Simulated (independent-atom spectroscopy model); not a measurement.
## Angle-resolved photoemission from 7.1 nm GaP on MgO

Model calculation of the angle-resolved photoelectron peak ratio of a uniform film on a substrate, with effective attenuation lengths from TPP-2M inelastic mean free paths (nominal band gaps) corrected for elastic scattering by the single-scattering albedo, Dirac-Hartree-Slater cross sections, magic-angle geometry in the dipole approximation. Angles are from the surface normal. Film GaP (3.71 g/cm³) on MgO (3.58 g/cm³), photon energy 5414.7 eV, peaks P 1s (film) and Mg 1s (substrate).

Attenuation lengths: 5.56 nm for the film peak in the film, 6.80 nm for the substrate peak in the film and 7.19 nm in the substrate.

The ratio is R = R∞·[1 − exp(−d/(L_f cos θ))]/exp(−d/(L_s cos θ)), with L_f and L_s the first two lengths and R∞ = 0.7382 the ratio of the bulk signals, which holds the third.

```
emission angle (°)  film/substrate ratio
                 0                  1.51
                10                  1.55
                20                  1.67
                30                  1.90
                40                  2.34
                45                  2.70
                50                  3.23
                55                  4.07
```
